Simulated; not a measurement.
The relaxed structure here is a generated cell of Si2W: the first start was made by placing the elements on the sites of a structure type, and the end was not matched to a known phase here, so it may be hypothetical. Known forms of Si2W include space group No. 139.

The end point of a relaxation of Si₂W. Space group Fddd (No. 70), AFLOW prototype A2B_oF24_70_e_a (C54, as in TiSi2). All values below come from r2SCAN (plane waves to 500 eV, PAW, scalar-relativistic).

```cif
data_Si16W8
_chemical_formula_sum 'Si16 W8'
_space_group_name_H-M_alt 'Fddd :1'
_space_group_IT_number 70
_space_group_name_Hall 'F 2 2 -1d'
_cell_length_a 4.55126
_cell_length_b 7.87039
_cell_length_c 8.95511
_cell_angle_alpha 90.000
_cell_angle_beta 90.000
_cell_angle_gamma 90.000
loop_
_atom_site_label
_atom_site_type_symbol
_atom_site_symmetry_multiplicity
_atom_site_Wyckoff_symbol
_atom_site_fract_x
_atom_site_fract_y
_atom_site_fract_z
_atom_site_occupancy
Si1 Si 16 f 0.00000 0.33577 0.00000 1
W1 W 8 a 0.00000 0.00000 0.00000 1
```
(The calculation used a cell of 6 atoms; values per cell refer to that cell.)

| Quantity | Result |
|---|---|
| Volume per atom | 13.37 Å³ |
| Band gap | no gap (metallic) |
| Density of states at the Fermi level | about 0.23 states/eV/atom (0.05 eV Fermi–Dirac broadening, 13×13×13 k-mesh) |
| Shortest distances | Si–Si 2.59 Å; Si–W 2.60 Å; W–W 3.19 Å |
| k-mesh | 13×13×13 |

Band energies at high-symmetry points (eV from the Fermi level; labels of this space group; no spin-orbit coupling), from −5 eV up to 2.2 eV:

| point | energies |
|---|---|
| Γ | -4.97 -4.88 -3.44 -2.70 -2.53 -2.33 0.39 1.28 |
| Y | -4.90 -4.90 -4.32 -4.32 -2.97 -2.97 -0.40 -0.40 |
| T | -3.43 -3.43 -3.39 -3.39 -2.61 -2.61 -1.47 -1.47 1.57 1.57 |
| Z | -3.47 -3.47 -2.40 -2.40 -1.86 -1.86 |
| Σ0 | -4.50 -4.32 -3.13 -2.18 -2.14 -1.88 -1.31 -1.17 0.43 2.08 |
| U0 | -4.50 -4.32 -3.13 -2.18 -2.14 -1.88 -1.31 -1.17 0.43 2.08 |
| C0 | -4.72 -4.72 -3.41 -3.41 -2.96 -2.96 -0.28 -0.28 1.08 1.08 |
| A0 | -4.72 -4.72 -3.41 -3.41 -2.96 -2.96 -0.28 -0.28 1.08 1.08 |

No spin polarisation in the result.

The run could not lose the symmetry of its start, so the end can be a saddle point.
